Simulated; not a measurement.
Cs₂KMnF₆:
```xyz
10
Lattice="-3.1436 3.1436 4.6666 3.1436 -3.1436 4.6666 3.1436 3.1436 -4.6666" Properties=species:S:1:pos:R:3 pbc="T T T"
K      0.0000     0.0000     4.6666
Cs     0.0000     3.1436     2.3333
Cs     3.1436     0.0000     2.3333
Mn     0.0000     0.0000     0.0000
F      0.0000     0.0000     7.2268
F      0.0000     0.0000     2.1064
F      1.8215     1.8215     4.6666
F      1.3221     1.3221     0.0000
F     -1.8215     1.8215     4.6666
F      1.8215    -1.8215     4.6666
```
The run is spin-polarised, in the one order tried: ferromagnetic.

Relaxed with r²SCAN. The run started spin-polarised and ended ferromagnetic.

Question: Give charges and volumes of the independent atoms from Bader basins, r²SCAN in a plane-wave PAW code.

Answer: 

| atom | Bader charge (e) | Bader volume (Å³) |
|---|---|---|
| K1 | +0.89 | 17.9 |
| Cs2 | +0.92 | 33.7 |
| Mn4 | +2.00 | 7.5 |
| F5 | -0.84 | 15.8 |
| F7 | -0.76 | 15.0 |

Space group I4/mmm. The workflow started from a Materials Project entry (that database holds measured and hypothetical structures alike); the Crystallography Open Database copy checked does not list it. COD files the formula under space group No. 225, so this cell is another polymorph or a model. Whether it is the stable phase at ambient conditions was not checked. The r²SCAN relaxation kept the symmetry of its start; whether a distortion lowers the energy is not shown. Spin order of the final state: ferromagnetic, the only order run, not a proven ground state. The cell computed holds one magnetic atom, so no antiferromagnetic order was within reach. Other orbital occupations within this spin state were not tried. No Hubbard U is applied. Scalar-relativistic: spin–orbit coupling is off unless named, which matters more the heavier the elements.

Potentials: the later of the program's two PAW sets.
